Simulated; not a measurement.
Y$_{2}$CF$_{2}$:
```
CELL_PARAMETERS angstrom
      3.57388     0.00000     0.00000
     -1.78694     3.09507     0.00000
      0.00000     0.00000    36.00000
ATOMIC_POSITIONS crystal
  F  0.33333 0.66667 0.42934
  Y  0.66667 0.33333 0.46188
  C  0.00000 0.00000 0.50000
  Y  0.33333 0.66667 0.53812
  F  0.66667 0.33333 0.57066
```
The layer is periodic in x and y and isolated along z.

Relaxed with PBE. Special points in fractions of this cell's reciprocal vectors: Γ (0.000, 0.000, 0.000); M (0.500, 0.000, 0.000); K (0.333, 0.333, 0.000).

**Question.** List the band energies nearest the valence-band maximum at these points for DFT-PBE with PAW potentials.

**Answer.** In eV from the valence-band maximum; about four levels below and three above (degenerate sets whole), none deeper than 8.9 eV; … stands for higher levels left out; points with the same levels are listed once.

```csv
k,below,above
Γ,-5.56 -1.48 0.00 0.00,2.79 2.97 3.15 3.15
M,-5.50 -1.58 -0.61 -0.17,1.14 …
K,-5.49 -5.49 -1.22 -1.22 -0.61,2.99 3.94 3.94
```

Space group P-3m1 (M2XT2 MXene (fcc sites)-type). The layer was typed in or built on a layer type; whether it exists free-standing was not checked. Symmetry was held in the PBE relaxation; its stability against distortions is not shown here. No spin polarisation was allowed. Scalar-relativistic: spin–orbit coupling is off unless named, which matters more the heavier the elements.

Potentials: the later of the program's two PAW sets.
